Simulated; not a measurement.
# O-17 nuclear quadrupole resonance in LiH6ClO7

Cell: a structure deposited in the COD, its atoms then relaxed with PBE in this cell.

Space group P6_3mc (No. 186); a = 7.7190, c = 5.4550 Å, γ = 120.00°.

| site | Wyckoff | site symmetry | x | y | z |
| --- | --- | --- | --- | --- | --- |
| Li | 2a | 3m. | 0.0000 | 0.0000 | 0.2303 |
| H | 12d | 1 | 0.2663 | 0.3311 | 0.4735 |
| Cl | 2b | 3m. | 0.3333 | 0.6667 | 0.0181 |
| O17 | 6c | .m. | 0.1213 | 0.8787 | 0.4794 |
| O23 | 6c | .m. | 0.4366 | 0.5634 | 0.9259 |
| O29 | 2b | 3m. | 0.3333 | 0.6667 | 0.2851 |

One atom of each set is listed.

Method: Kohn–Sham DFT, r2SCAN, plane waves and PAW, scalar-relativistic, 500 eV cutoff, Γ-centred 3×3×4 k-points, Fermi–Dirac smearing 0.02 eV.

O-17: I = 5/2, Q = -25.58 mb (year-2017 value). Static lattice, zero field.

(1) Predict the zero-field O-17 lines of each site.

## Answers

(1) For I = 5/2 and η = 0 the lines are 3|C_Q|/20 and twice that; η pulls their ratio below 2. At large η the states mix, and weaker lines appear at sums of the main ones; lines under 5 % of the strongest are left out.

```json
{"site": "O17", "atoms": "6", "V_zz (10²¹ V/m²)": "-14.91", "C_Q (MHz)": "9.22", "η": "0.79", "line frequencies (MHz)": "2.12, 2.52, 4.64"}
{"site": "O23", "atoms": "6", "V_zz (10²¹ V/m²)": "20.6", "C_Q (MHz)": "-12.8", "η": "0.07", "line frequencies (MHz)": "1.92, 3.83"}
{"site": "O29", "atoms": "2", "V_zz (10²¹ V/m²)": "20.2", "C_Q (MHz)": "-12.5", "η": "0.00", "line frequencies (MHz)": "1.88, 3.75"}
```

An axis of threefold or higher order runs through O29, so V_zz lies along it and η is zero. At O23 V_zz points along its bond to Cl (within 1°).

The largest force is 0.8 eV/Å, so the atoms aren't at the calculated equilibrium and relaxing them would move these values. The entry's hydrogen positions were far off; the other atoms hardly move on relaxation.

The run took 76 s of wall time (76 s of CPU time) and 1.1 GiB at its peak, on 1 thread of Arm Neoverse V1 (aarch64; 8 cores open to the job, memory cap 2.5 GiB, no GPU), a shared host with a load of 0.8 a core.
